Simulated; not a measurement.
With PBEsol (plane waves, PAW), ScNiN₂ in the trigonal phase (R-3m; Sc on 3b, Ni on 3a, N on 6c) relaxes to a = 3.286 Å, c = 16.564 Å. Sc has 6 nearest neighbours from 2.17 Å (octahedral); Ni has 2 nearest neighbours from 1.71 Å (linear). Against the elements it lies at -0.27 eV/atom, with no fitted shifts.

Electronic character: metallic (no gap). The magnetic state found is ferromagnetic. The net moment is 0.43 μB per atom.

The bulk modulus is 124 GPa.

The start of the workflow was typed in or built on a structure type; neither database checked (COD, Materials Project) lists it. Whether it is the stable phase at ambient conditions was not checked. The cell was relaxed with PBEsol under the symmetry of its start; whether a distortion lowers the energy is not shown. Spin order of the final state: ferromagnetic, the only order run, not a proven ground state. No Hubbard U is applied. The references are the lowest solids computed at this level, not always the standard phases (solids in place of the gases).

Potentials: the earlier of the program's two PAW sets. The files were generated under PBE; for other functionals the program regenerates the frozen cores, and for LDA and PBEsol the local potential too.
